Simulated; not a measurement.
# LiIn2: reading a single point

```xyz
3
Lattice="4.5956 0.0000 0.0000 -2.2978 3.9799 0.0000 0.0000 0.0000 3.4259" Properties=species:S:1:pos:R:3 pbc="T T T"
Li    0.0000    0.0000    0.0000
In   -0.0002    2.6534    1.7129
In    2.2976    1.3265    1.7129
```

Method: PBE, no spin polarisation; PAW, plane waves to 420 eV, 9×9×10 Γ-centred mesh, fermi-dirac occupations (width 0.0409 eV), atoms fixed.

Are the atoms at rest?

The forces vanish by the symmetry of the sites.

Is the cell too large or too small?

The pressure is 9.2 GPa (compression positive), so with the atoms held at these fractions the cell would first expand. The principal stresses 1.8, 12.9, 12.9 GPa differ, so its shape would change too.

Is it stable against the elements?

-0.01 eV an atom against the elements' usual phases (free molecules for gases, crystals otherwise, with no correction for O₂ or N₂), too near zero to call. Relaxing would lower it.

What happens at the Fermi level?

It is a metal, with about 0.86 states/eV a cell as the mean within 0.25 eV of the Fermi level, mostly In p (86 %).

Describe some of the short contacts.

In–In at 2.65 Å: least valence density 0.37 e/Å³ and ELF 0.40 there. Li–In at 3.16 Å: least valence density 0.06 e/Å³ and ELF 0.03 there. Li–Li at 3.43 Å: least valence density 0.04 e/Å³ and ELF 0.03 there. These are pseudo-fields; inside the PAW spheres they differ from the all-electron ones.

Origin: a known structure type with other elements, at an estimated volume, so it need not be a known compound.

The run behind this (3 atoms in its input) needed 17 s (wall time) on one thread (processor not recorded). The program was a development build.
